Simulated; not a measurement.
## BaZn: distorted cells

Method: DFT PBE, scalar-relativistic, plane waves, PAW.

Plane waves to 420 eV, a k mesh through Γ of 10×10×10 on the computed 2-atom cell and Gaussian smearing (0.10 eV); no spin polarisation.

Reference cell:

```xyz
2
Lattice="4.0785 0.0000 0.0000 0.0000 4.0785 0.0000 0.0000 0.0000 4.0785" Properties=species:S:1:pos:R:3 pbc="T T T"
Ba    0.0000    0.0000    0.0000
Zn    2.0393    2.0393    2.0393
```

Each variant moves atoms of this cell by the vectors given, if any (Å), and then applies a symmetric strain (tensor components, Cartesian axes). The reference cell isn't relaxed at this level. Energies are per atom at zero smearing, counted from the lowest variant. Pressure is positive in compression.

1. strain (xx yy zz yz xz xy, %) -3.95 -3.95 -3.95 0.00 0.00 0.00
2. strain (xx yy zz yz xz xy, %) -4.26 -2.11 -4.26 -6.00 0.74 6.00
3. strain (xx yy zz yz xz xy, %) -2.99 -1.49 -2.99 0.00 0.00 0.00; moves: Ba1 (0.000, 0.060, 0.000); Zn2 (0.000, -0.060, 0.000)
4. no strain; moves: Zn2 (0.000, 0.375, 0.000)
5. strain (xx yy zz yz xz xy, %) -4.17 1.83 1.83 0.00 0.00 0.00
6. no strain; moves: Zn2 (0.076, -0.002, 0.047)
7. strain (xx yy zz yz xz xy, %) -1.57 -1.57 -1.57 0.00 0.00 0.00
8. strain (xx yy zz yz xz xy, %) 2.00 2.00 2.00 0.00 0.00 0.00

```tsv
variant	ΔE (meV/atom)	P (GPa)	largest force (eV/Å)	space group
1	41.4	3.73	0.00	Pm-3m
2	114.3	4.29	0.00	C2/m
3	23.3	2.36	0.24	P4mm
4	51.3	1.10	0.58	P4mm
5	5.5	0.46	0.00	P4/mmm
6	0.0	0.37	0.14	P1
7	5.3	1.47	0.00	Pm-3m
8	0.6	-0.82	0.00	Pm-3m
```

Run times: 8 timed runs behind this (PBE single point; inputs of 2 atoms) took 9.4 s to 1.9 min of wall time each (median 26 s), on one thread (processor not recorded). Launch command: `dft run input.yaml --threads 1 --pin off --max-ram 1331MiB --backend cpu --events-out ev --progress --plain --runs-dir out`. The program was a development build.
